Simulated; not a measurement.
**Which starts lead to the lowest Be3AgRh4 cell?**

These are results of an electronic-structure code, DFT PBE, scalar-relativistic, plane waves, PAW, not measurements. Each cell gets a short relaxation within its symmetry: 420 eV, a coarse mesh through Γ, smearing of 0.2 eV, at most 16 steps to 0.08 eV/Å and 0.8 GPa. No spin polarisation. Energies are free energies per atom, good to about 0.1 eV/atom between metallic cells, end volumes are rough, and groups of ends are read at 0.1 Å.

The candidates are structure types from databases with the species swapped and random cells on Wyckoff sites, with guessed sizes.

```tsv
#	made from	sites	V start (Å³/atom)
1	random sites (P-43m)	Be 3c; Ag 1b; Rh 4e	14.9
2	random sites (P6/mmm)	Be 2d, 1a; Ag 1b; Rh 4h	13.4
3	CrNi3Sb4 cell (P-3m1)	Be 1a, 2c; Ag 1b; Rh 2d, 2d	10.8
4	Ti3MoAs4 cell (P-3m1)	Be 1b, 2c; Ag 1a; Rh 2d, 2d	10.7
5	random sites (P6/mmm)	Be 3f; Ag 1a; Rh 3g, 1b	13.4
6	Pt4SeS3 cell (P-4m2)	Be 1d, 2e; Ag 1a; Rh 2g, 2g	11.7
7	random sites (Im-3m)	Be 6b; Ag 2a; Rh 8c	11.7
8	VCu3S4 cell (P-43m)	Be 3d; Ag 1a; Rh 4e	12.7
9	random sites (I4/mmm)	Be 4c, 2b; Ag 2a; Rh 8h	13.6
10	TaTl3S4 cell (I-43m)	Be 6b; Ag 2a; Rh 8c	13.1
11	Mn4Te3Se cell (P-6m2)	Be 1f, 2h; Ag 1e; Rh 2g, 2g	11.5
12	random sites (F-43m)	Be 4a, 4b, 4d; Ag 4c; Rh 16e	13.1
13	KNa3H4 cell (Pm-3m)	Be 3d; Ag 1b; Rh 1a, 3c	12.6
14	random sites (P6/mmm)	Be 3g; Ag 1a; Rh 4h	13.6
15	random sites (F-43m)	Be 4a, 4c, 4d; Ag 4b; Rh 16e	13.4
16	CsZn4As3 cell (P4/mmm)	Be 2h, 1a; Ag 1b; Rh 4i	12.2
17	random sites (Pm-3m)	Be 3c; Ag 1b; Rh 3d, 1a	14.3
18	random sites (P6/mmm)	Be 3g; Ag 1b; Rh 3f, 1a	12.3
19	KCu4Se3 cell (P4/mmm)	Be 2g, 1c; Ag 1d; Rh 4i	11.1
20	Zn3CdSe4 cell (P-43m)	Be 3c; Ag 1a; Rh 4e	12.9
21	random sites (P6/mmm)	Be 3g; Ag 1a; Rh 1b, 3f	12.9
22	random sites (P6/mmm)	Be 3f; Ag 1a; Rh 4h	13.0
23	random sites (F-43m)	Be 4c, 4d, 4b; Ag 4a; Rh 16e	13.4
```

Q: What does the screen give?

A: The lowest end, though stopped early, has space group P-6m2 (No. 187) and 12.4 Å³/atom; only candidate 11 reaches it. The lowest start before relaxing, candidate 7, ends close behind. 1 other end lies within 0.1 eV/atom of it, so the top isn't resolved yet.

```
 #  E start (eV/atom)  E end (eV/atom)  end group  V end (Å³/atom)       finished  same end as
11               1.58             0.00      P-6m2             12.4  stopped early            -
 4               1.12             0.02      P-3m1             12.5            yes            -
10               3.51             0.12      Im-3m             12.4            yes            -
 7               0.14             0.12      Im-3m             12.4            yes           10
 3               0.81             0.21      P-3m1             13.1            yes            -
14               0.90             0.25     P6/mmm             14.1            yes            -
19               1.26             0.25     P4/mmm             13.3            yes            -
16               1.07             0.25     P4/mmm             13.3            yes           19
22               2.78             0.40     P6/mmm             14.6            yes            -
 2               0.54             0.53     P6/mmm             13.8            yes            -
 6               2.49             0.55      P-4m2             13.8  stopped early            -
 9               1.28             0.59     I4/mmm             13.9            yes            -
13               0.82             0.73      Pm-3m             14.1            yes            -
 8               3.55             0.74      P-43m             14.4            yes            -
 5               2.77             0.75     P6/mmm             14.2            yes            -
18               1.22             0.75     P6/mmm             14.1            yes            5
 1               1.66             0.75      P-43m             14.4            yes            8
17               0.75             0.75      Pm-3m             14.1            yes            -
21               0.92             0.75     P6/mmm             14.1            yes            -
20               1.77             0.82      P-43m             16.9            yes            -
23               3.92             1.98      F-43m             21.3            yes            -
12               3.48             1.98      F-43m             21.3            yes           23
15               3.13             1.98      F-43m             21.3            yes           23
```

Energies count from the lowest end; groups are read at 0.1 Å. Cells stopped early, at the step cap or the time limit, are upper bounds. Ends are matched loosely, so a merged end can be a slightly distorted copy, and ends listed apart can be strained forms of one structure.

The runs shown took about 15 CPU minutes on Intel(R) Xeon(R) Platinum 8488C (Sapphire Rapids), a shared host. Some types were kept out of the candidates beforehand, so the set may lack a known form.
